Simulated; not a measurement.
A distorted cell of YPd2Si2 (space group I4/mmm):

```xyz
5
Lattice="-2.0770 2.0770 4.9898 2.0770 -2.0770 4.9898 2.0770 2.0770 -4.9898" Properties=species:S:1:pos:R:3 pbc="T T T"
Y      0.0000     0.0000     0.0000
Si     0.0000     0.0000     6.1554
Si    -0.1626    -0.1626     3.8241
Pd     0.0000     2.0770     2.4949
Pd     2.0770     0.0000     2.4949
```

Method: PBE (plane waves to 420 eV, PAW, scalar-relativistic). k mesh 13×13×13 (Γ-centred), Fermi-Dirac smearing 0.05 eV. The energy includes the smearing's −TS. Compression counts positive. With partly filled bands, energies and forces of such displacements shift with the k mesh and the smearing. YPd2Si2 is run without spin polarisation. YPd2Si2 was relaxed with its symmetry unable to fall.

Task: What forces act on the atoms (eV/Å, Cartesian)?

Result: 
```json
[
 {"atom": "Y1", "Fx": "-0.340", "Fy": "-0.340", "Fz": "0.082"},
 {"atom": "Si2", "Fx": "-0.068", "Fy": "-0.068", "Fz": "-0.080"},
 {"atom": "Si3", "Fx": "1.220", "Fy": "1.220", "Fz": "0.346"},
 {"atom": "Pd4", "Fx": "-0.016", "Fy": "-0.796", "Fz": "-0.174"},
 {"atom": "Pd5", "Fx": "-0.796", "Fy": "-0.016", "Fz": "-0.174"}
]
```

Task: Give the stress tensor in GPa and the pressure.

Result: 
```
    1.1     -0.1      1.3
   -0.1      1.1      1.3
    1.3      1.3      1.1
```
The pressure, a third of the trace, is 1.1 GPa.

Task: In it atom 3 sits (-0.163, -0.163, 0.000) Å away from its relaxed site. What is its energy relative to the relaxed cell?

Result: 197 meV/cell.

(A displaced cell: forces are minus the slopes of the energy, force constants its curvatures, and phonons follow from these.)
